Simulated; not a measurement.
MgS:
```xyz
2
Lattice="0.0000 2.5970 2.5970 2.5970 0.0000 2.5970 2.5970 2.5970 0.0000" Properties=species:S:1:pos:R:3 pbc="T T T"
Mg     2.5970     2.5970     2.5970
S      0.0000     0.0000     0.0000
```

Relaxed with HSE06. Special points in fractions of this cell's reciprocal vectors: Γ (0.000, 0.000, 0.000); X (0.500, 0.000, 0.500); U (0.625, 0.250, 0.625); K (0.375, 0.375, 0.750); L (0.500, 0.500, 0.500); W (0.500, 0.250, 0.750).

### Question
List the band energies nearest the valence-band maximum at these points for plane-wave PAW HSE06.

### Answer
In eV from the valence-band maximum; about four levels below and three above (degenerate sets whole), none deeper than 8.9 eV; points with the same levels are listed once.

```
k              below                above
-  -----------------  -------------------
Γ     0.00 0.00 0.00  4.87 9.09 9.09 9.09
X  -4.62 -1.85 -1.85      3.82 5.32 13.59
U  -4.06 -3.46 -1.50      4.96 7.84 11.08
L  -5.29 -0.65 -0.65       5.57 8.08 8.08
W  -3.54 -3.54 -2.53       6.42 9.13 9.13
```

Space group Fm-3m (rock salt). The HSE06 relaxation kept the symmetry of its start. Before it, a PBEsol relaxation had turned a tenorite-type starting cell into rock salt, and the volume fell by 30 % on the way. The hybrid was solved on a coarse mesh, the path and, where they were found, the r²SCAN edge points; its band edges are the extreme levels among these.

Potentials: the later of the program's two PAW sets.
